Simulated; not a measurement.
An input:

Input:
```yaml
crystal:
  lattice:
    - [0.0, 2.79, 2.79]
    - [2.79, 0.0, 2.79]
    - [2.79, 2.79, 0.0]
  atoms:
    - { symbol: Ca, position: [0.0, 0.0, 0.0] }
kpoints:
  mp_grid: { grid: [10, 10, 10] }
basis: { xc_grid: 2 }
hamiltonian:
  xc: pbe
  dispersion: d3bj
  pseudopotentials: { kind: paw }
scf:
  occupations: { method: gaussian, width: 0.1 }
relax:
  f_tol: 0.02
  max_steps: 150
  cell: {}
output: { eigenvalues: true }
```

Q: How many symmetry operations and irreducible k-points will the run report?

A: 48 operations, 47 of 1000 k-points.

Q: With a cutoff of 420 eV, how many plane waves at Γ?

A: 869.

It took very roughly 6 core-seconds on shared server cores.

Space group Fm-3m (fcc (Cu type)). Symmetry was held in the PBE+D3(BJ) relaxation. The pairwise dispersion correction was not fitted to metals.

Potentials: the later of the program's two PAW sets.

The program is a plane-wave DFT code.
